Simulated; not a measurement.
A starting guess for SiC₂:

```yaml
crystal:
  lattice:
    - [3.24000, 0.00000, 0.00000]
    - [0.00000, 3.24000, 0.00000]
    - [0.00000, 0.00000, 6.42000]
  atoms:
    - { symbol: Si, position: [0.00000, 0.00000, 0.25000] }
    - { symbol: Si, position: [0.00000, 0.00000, 0.75000] }
    - { symbol: C, position: [0.00000, 0.50000, 0.10436] }
    - { symbol: C, position: [0.50000, 0.00000, 0.60436] }
    - { symbol: C, position: [0.00000, 0.50000, 0.89564] }
    - { symbol: C, position: [0.50000, 0.00000, 0.39564] }
```

Problem. What pressure and largest force component does DFT-PBE with PAW potentials find here?

Solution. 11.7 GPa and 0.52 eV/Å.

Problem. Cell and atoms are relaxed under the start's symmetry. What changes?

Solution. The volume grows by 3.5 % and the energy changes by -77 meV/atom; space group P4_2/mmc. Structure at the end of this first relaxation, on a coarse k-mesh:
```yaml
crystal:
  lattice:
    - [3.18303, 0.00000, 0.00000]
    - [0.00000, 3.18303, 0.00000]
    - [0.00000, 0.00000, 6.88408]
  atoms:
    - { symbol: Si, position: [0.00000, 0.00000, 0.25000] }
    - { symbol: Si, position: [0.00000, 0.00000, 0.75000] }
    - { symbol: C, position: [0.00000, 0.50000, 0.09915] }
    - { symbol: C, position: [0.50000, 0.00000, 0.59915] }
    - { symbol: C, position: [0.00000, 0.50000, 0.90085] }
    - { symbol: C, position: [0.50000, 0.00000, 0.40085] }
```

The start of the workflow was typed in or built on a structure type; neither database checked (COD, Materials Project) lists it. Whether it is the stable phase at ambient conditions was not checked. Symmetry was held in the PBE relaxation; whether a distortion lowers the energy is not shown.

Potentials: the later of the program's two PAW sets.
